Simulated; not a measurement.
Consider the following.

TaRe$_{3}$:
```cif
data_Re6Ta2
_chemical_formula_sum 'Re6 Ta2'
_space_group_name_H-M_alt 'I4/mmm'
_space_group_IT_number 139
_space_group_name_Hall '-I 4 2'
_cell_length_a 3.94169
_cell_length_b 3.94169
_cell_length_c 7.90495
_cell_angle_alpha 90.000
_cell_angle_beta 90.000
_cell_angle_gamma 90.000
loop_
_atom_site_label
_atom_site_type_symbol
_atom_site_symmetry_multiplicity
_atom_site_Wyckoff_symbol
_atom_site_fract_x
_atom_site_fract_y
_atom_site_fract_z
_atom_site_occupancy
Re1 Re 2 b 0.00000 0.00000 0.50000 1
Re2 Re 4 d 0.00000 0.50000 0.25000 1
Ta1 Ta 2 a 0.00000 0.00000 0.00000 1
```
(The calculation used a cell of 4 atoms; values per cell refer to that cell.)

This is the PBEsol-relaxed structure.

Problem. All from the unnamed program at the PBEsol level (PAW), unless another level is named. Predict the density of states at the Fermi level.

Solution. 0.96 states/eV per atom (mean over ±0.08 eV).

Problem. Next, the formation energy from the elements (no fitted shifts)?

Solution. 0.10 eV/atom.

A made-up cell: these elements were put on the sites of a structure type; neither database checked (COD, Materials Project) lists it. Whether it is the stable phase at ambient conditions was not checked. The cell was relaxed with PBEsol under the symmetry of its start; whether a distortion lowers the energy is not shown. The run is not spin-polarised. The references are the lowest solids computed at this level, not always the standard phases. Spin–orbit coupling is left out wherever it is not named.

Potentials: the earlier of the program's two PAW sets. The files were generated under PBE; for other functionals the program regenerates the frozen cores, and for LDA and PBEsol the local potential too.
